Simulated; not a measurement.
hypothetical GaN (CsCl type)

```cif
data_GaN
_chemical_formula_sum 'Ga1 N1'
_space_group_name_H-M_alt 'P 1'
_space_group_IT_number 1
_cell_length_a 2.74249
_cell_length_b 2.74249
_cell_length_c 2.74249
_cell_angle_alpha 90.000
_cell_angle_beta 90.000
_cell_angle_gamma 90.000
loop_
_space_group_symop_operation_xyz
  'x, y, z'
loop_
_atom_site_label
_atom_site_type_symbol
_atom_site_fract_x
_atom_site_fract_y
_atom_site_fract_z
_atom_site_occupancy
Ga1 Ga 0.00000 0.00000 0.00000 1
N1 N 0.50000 0.50000 0.50000 1
```

E(V) scan at fixed shape, V₀ the volume above. Symmetry pins the atoms to their sites.

Calculation: PBE (plane waves to 420 eV, PAW, scalar-relativistic). k mesh 17×17×17 (Γ-centred), Fermi-Dirac smearing 0.05 eV. The energy includes the smearing's −TS. Compression counts positive. GaN was placed on the CsCl prototype; in this space group it isn't among the measured cells at hand, so it is a hypothetical phase, unless it forms under other conditions; the measured ambient cells at hand have space group No. 186 or 216. GaN was relaxed with its symmetry unable to fall. The zero of ΔE is the relaxed starting cell.

| V (Å³/cell) | P (GPa) | ΔE (meV/atom) |
|---|---|---|
| 17.33 | 38.3 | … |
| 17.99 | … | 100 |
| 18.65 | 18.7 | … |
| 19.31 | 11.3 | 22 |
| 19.97 | 5.2 | 5 |
| 20.63 | 0.0 | 0 |
| 21.29 | -4.4 | 5 |
| 21.95 | -8.0 | 17 |
| 22.61 | … | 37 |
| 23.27 | -13.4 | 62 |
| 23.93 | -15.4 | 92 |

**Question.** Complete the blanks.

**Answer.** 
- 17.33, ΔE (meV/atom): 168
- 17.99, P (GPa): 27.6
- 18.65, ΔE (meV/atom): 53
- 22.61, P (GPa): -11.0

(Under strain, the slope of the energy per volume gives the stress and its curvature an elastic modulus.)
